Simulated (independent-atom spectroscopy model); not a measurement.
## X-ray reflectivity of Al / ZrN / InP

Calculated: specular X-ray reflectivity by Parratt recursion with Névot-Croce roughness and Henke factors; no beam divergence or background; θ is the grazing angle of incidence, not 2θ. Photon energy 8047.8 eV; layers from the top.

```
layer  density (g/cm³)  thickness (nm)  roughness of its top (nm)
   Al             2.56            11.2                       0.99
  ZrN             6.52            10.1                       0.17
  InP             4.81       substrate                       0.81
```

(θ (°), log₁₀ R): (0.100, -0.01), (0.150, -0.01), (0.200, -0.02), (0.250, -0.05), (0.300, -0.18), (0.350, -0.64), (0.400, -0.83), (0.450, -1.19), (0.500, -1.85), (0.550, -2.49), (0.600, -2.74), (0.650, -2.92), (0.700, -2.66), (0.750, -2.52), (0.800, -2.63), (0.850, -2.95), (0.900, -3.39), (0.950, -3.71), (1.000, -3.83), (1.050, -3.71), (1.100, -3.53), (1.150, -3.48), (1.200, -3.58), (1.250, -3.80), (1.300, -4.08), (1.350, -4.28), (1.400, -4.32), (1.450, -4.26), (1.500, -4.19), (1.550, -4.18), (1.600, -4.25), (1.650, -4.38), (1.700, -4.52), (1.750, -4.63), (1.800, -4.68), (1.850, -4.69), (1.900, -4.69), (1.950, -4.71), (2.000, -4.76), (2.050, -4.83)

The reflectivity stays below one half from 0.35° on. Away from its ends the grid shows 3 minima deeper than 0.02 in log₁₀ R, and log₁₀ R is -4.8 at 2.05°.
